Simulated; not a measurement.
Forces come from PBEsol in a PAW code: Langevin thermostat and barostat (NPT), 600 K, steps of 2 fs. Spin polarisation is off, nuclei are classical, and the run is far too short for thermal averages. The structure comes from a prototype and may be hypothetical.

```yaml
crystal:
  lattice:
    - [5.9865815998, 0.0, 0.0]
    - [-2.9932907999, 5.1845317472, 0.0]
    - [0.0, 0.0, 7.0307569753]
  atoms:
    - { symbol: Tl, position: [0.3333333333, 0.6666666667, -0.0624902469] }
    - { symbol: Tl, position: [0.6666666667, 0.3333333333, 0.4375097531] }
    - { symbol: I, position: [0.3333333333, 0.6666666667, 0.4374902469] }
    - { symbol: I, position: [0.6666666667, 0.3333333333, 0.9374902469] }
kpoints:
  mp_grid: { grid: [6, 6, 2] }
hamiltonian:
  xc: pbesol
scf:
  occupations: { method: fermi_dirac, width: 0.052 }
md:
  ensemble: npt_langevin
  temperature: 600
  timestep: 2.0
  n_steps: 30
  initial_velocities: maxwell_boltzmann
  seed: 2859
```

Command: `dft run input.yaml --threads 4 --pin off --max-ram 3686MiB --backend cpu --events-out ev --progress --plain --runs-dir out`. Wall time 3.8 min on 4 threads of Arm Neoverse N1, on a shared host; peak host memory 0.82 GiB.

| step | t (fs) | T (K) | free energy F from step 0 (meV/atom) | kinetic energy (meV/atom) | pressure (GPa) | volume (Å³/atom) | largest force (eV/Å) |
| --- | --- | --- | --- | --- | --- | --- | --- |
| 0 | 0 | 450 | 0.0 | 58.2 | -0.33 | 54.55 | 0.00 |
| 1 | 2 | 577 | 0.0 | 74.6 | -0.30 | 54.55 | 0.01 |
| 2 | 4 | 604 | 0.0 | 78.1 | -0.29 | 54.54 | 0.01 |
| 3 | 6 | 582 | 0.1 | 75.3 | -0.29 | 54.54 | 0.02 |
| 4 | 8 | 549 | 0.2 | 70.9 | -0.30 | 54.53 | 0.03 |
| 5 | 10 | 523 | 0.2 | 67.6 | -0.29 | 54.50 | 0.03 |
| 6 | 12 | 412 | 0.2 | 53.2 | -0.30 | 54.43 | 0.04 |
| 7 | 14 | 422 | 0.0 | 54.6 | -0.27 | 54.29 | 0.05 |
| 8 | 16 | 483 | -0.2 | 62.4 | -0.21 | 54.12 | 0.06 |
| 9 | 18 | 515 | -0.2 | 66.6 | -0.16 | 53.97 | 0.07 |
| 10 | 20 | 561 | -0.2 | 72.5 | -0.10 | 53.78 | 0.08 |
| 11 | 22 | 517 | -0.2 | 66.8 | -0.06 | 53.56 | 0.09 |
| 12 | 24 | 533 | 0.0 | 68.9 | 0.01 | 53.33 | 0.10 |
| 13 | 26 | 522 | 0.3 | 67.5 | 0.06 | 53.14 | 0.11 |
| 14 | 28 | 579 | 0.8 | 74.8 | 0.13 | 52.97 | 0.13 |
| 15 | 30 | 595 | 1.4 | 76.9 | 0.18 | 52.79 | 0.14 |
| 16 | 32 | 681 | 2.1 | 88.0 | 0.26 | 52.63 | 0.16 |
| 17 | 34 | 656 | 2.9 | 84.8 | 0.31 | 52.47 | 0.17 |
| 18 | 36 | 685 | 3.8 | 88.5 | 0.38 | 52.29 | 0.19 |
| 19 | 38 | 624 | 4.8 | 80.6 | 0.42 | 52.12 | 0.21 |
| 20 | 40 | 716 | 6.0 | 92.5 | 0.50 | 51.96 | 0.23 |
| 21 | 42 | 699 | 7.3 | 90.3 | 0.56 | 51.80 | 0.25 |
| 22 | 44 | 748 | 8.5 | 96.7 | 0.62 | 51.68 | 0.27 |
| 23 | 46 | 683 | 9.6 | 88.3 | 0.64 | 51.59 | 0.29 |
| 24 | 48 | 661 | 10.6 | 85.5 | 0.67 | 51.52 | 0.31 |
| 25 | 50 | 554 | 11.7 | 71.6 | 0.68 | 51.44 | 0.32 |
| 26 | 52 | 654 | 12.7 | 84.5 | 0.74 | 51.36 | 0.34 |
| 27 | 54 | 566 | 13.7 | 73.2 | 0.74 | 51.33 | 0.36 |
| 28 | 56 | 601 | 14.4 | 77.6 | 0.76 | 51.32 | 0.37 |
| 29 | 58 | 593 | 15.0 | 76.6 | 0.77 | 51.33 | 0.38 |
| 30 | 60 | 658 | 15.4 | 85.0 | 0.77 | 51.39 | 0.39 |

The temperature starts at 450 K, is lowest at step 6 (412 K, 12 fs) and ends at 658 K. The first value is 3/4 of the setting, since velocities are drawn without the motion of the centre of mass and T is counted over all atoms.

Positions (Å) and forces (eV/Å) at step 30:
```
cell (Å): 5.869 0.000 0.000; -2.934 5.082 0.000; 0.000 0.000 6.892
Tl  -0.055   3.353  -0.469    -0.056  -0.040   0.093
Tl   3.061   1.737   2.905    -0.287  -0.091   0.241
I   -0.108   3.402   3.128     0.296   0.111  -0.096
I    2.811   1.620   6.621     0.047   0.020  -0.238
```
